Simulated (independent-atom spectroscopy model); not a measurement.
Angle-resolved photoemission from 4.1 nm Pd on SrTiO₃

Model calculation of the angle-resolved photoelectron peak ratio of a uniform film on a substrate, with effective attenuation lengths from TPP-2M inelastic mean free paths (nominal band gaps) corrected for elastic scattering by the single-scattering albedo, Dirac-Hartree-Slater cross sections, magic-angle geometry in the dipole approximation. Angles are from the surface normal. Film Pd (11.57 g/cm³) on SrTiO₃ (5.12 g/cm³), photon energy 9251.7 eV, peaks Pd 2p3/2 (film) and Ti 1s (substrate).

Attenuation lengths: 5.26 nm for the film peak in the film, 3.84 nm for the substrate peak in the film and 5.83 nm in the substrate.

The ratio is R = R∞·[1 − exp(−d/(L_f cos θ))]/exp(−d/(L_s cos θ)), with L_f and L_s the first two lengths and R∞ = 2.986 the ratio of the bulk signals, which holds the third.

| emission angle (°) | film/substrate ratio |
| --- | --- |
| 0 | 4.70 |
| 10 | 4.83 |
| 20 | 5.24 |
| 30 | 6.08 |
| 40 | 7.68 |
| 45 | 9.03 |
| 50 | 11.0 |
| 55 | 14.3 |
